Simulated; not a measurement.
An input:

Input:
```yaml
crystal:
  lattice:
    - [1.796765329, 1.0373629463, 9.328430312]
    - [-1.796765329, 1.0373629463, 9.328430312]
    - [0.0, -2.0747258927, 9.328430312]
  atoms:
    - { symbol: Lu, position: [0.1205445533, 0.1205445533, 0.1205445533] }
    - { symbol: Lu, position: [0.8794554467, 0.8794554467, 0.8794554467] }
    - { symbol: C, position: [0.5, 0.5, 0.5] }
    - { symbol: Cl, position: [0.7256361093, 0.7256361093, 0.7256361093] }
    - { symbol: Cl, position: [0.2743638907, 0.2743638907, 0.2743638907] }
kpoints:
  mp_grid: { grid: [9, 9, 9] }
hamiltonian:
  xc: r2scan
  pseudopotentials: { kind: paw }
scf:
  occupations: { method: gaussian, width: 0.01 }
relax:
  f_tol: 0.01
  max_steps: 60
  cell: { stress_tol: 0.008 }
output: { eigenvalues: true }
```

Problem. How many symmetry operations and irreducible k-points will the run report?

Solution. 12 operations, 85 of 729 k-points.

Problem. With a cutoff of 500 eV, how many plane waves at Γ?

Solution. 2687.

It took about 2.1 core-minutes (a rough figure) on shared server cores.

Space group R-3m. The workflow started from a Materials Project entry (that database holds measured and hypothetical structures alike); the Crystallography Open Database copy checked does not list it. Its standing as an ambient phase is unchecked. Symmetry was held in the r²SCAN relaxation; its stability against distortions is not shown here. A crystal of weakly bound layers computed without a dispersion correction: the cell and the soft elastic constants depend strongly on that. Scalar-relativistic: spin–orbit coupling is off unless named, which matters more the heavier the elements.

Potentials: the later of the program's two PAW sets.

The program is a plane-wave DFT code.
